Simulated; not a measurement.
BeCl2:
```xyz
6
Lattice="-2.5155 4.7000 2.5633 2.5155 -4.7000 2.5633 2.5155 4.7000 -2.5633" Properties=species:S:1:pos:R:3 pbc="T T T"
Be     0.0000     0.0000     1.2817
Be     0.0000     0.0000     3.8450
Cl     1.4259     5.7907     0.0000
Cl     1.0896    -1.0907     2.5633
Cl     1.4259     3.6093     2.5633
Cl     1.0896     1.0907     0.0000
```

Relaxed with LDA. Special points in fractions of this cell's reciprocal vectors: Γ (0.000, 0.000, 0.000); X (0.500, -0.500, 0.500); F0 (0.322, -0.322, 0.678); Σ0 (-0.322, 0.322, 0.322); Λ0 (0.324, 0.324, -0.324); G0 (0.676, -0.324, 0.324); R (0.000, 0.500, 0.000); W (0.250, 0.250, 0.250); S (0.500, 0.000, 0.000); T (0.000, 0.000, 0.500).

**Question.** List the band energies nearest the valence-band maximum at these points for DFT-LDA with PAW potentials.

**Answer.** In eV from the valence-band maximum; about four levels below and three above (degenerate sets whole), none deeper than 8.9 eV; points with the same levels are listed once.

```
k                     below                above
--  -----------------------  -------------------
Γ   -0.62 -0.57 -0.20 -0.18       5.96 6.38 7.99
X   -1.41 -0.97 -0.69 -0.36       6.20 6.76 7.27
F0  -1.21 -1.04 -0.47 -0.04       6.78 7.57 8.00
Λ0  -1.05 -0.86 -0.54 -0.37       6.69 7.32 7.83
R   -0.58 -0.58 -0.33 -0.33  7.36 7.36 7.99 7.99
W   -0.52 -0.52 -0.51 -0.51  7.62 7.62 7.81 7.81
S   -0.93 -0.93 -0.35 -0.35  7.37 7.37 8.54 8.54
T   -1.01 -0.93 -0.57 -0.04       7.51 7.86 7.90
```

Space group Ibam. The workflow started from a Materials Project entry (that database holds measured and hypothetical structures alike); the Crystallography Open Database files this formula in space group No. 72, but the cells were not matched. Whether it is the stable phase at ambient conditions was not checked. The cell was relaxed with LDA under the symmetry of its start; its stability against distortions is not shown here. A crystal of weakly bound chains computed without a dispersion correction: the cell and the soft elastic constants depend strongly on that.

Potentials: the later of the program's two PAW sets.
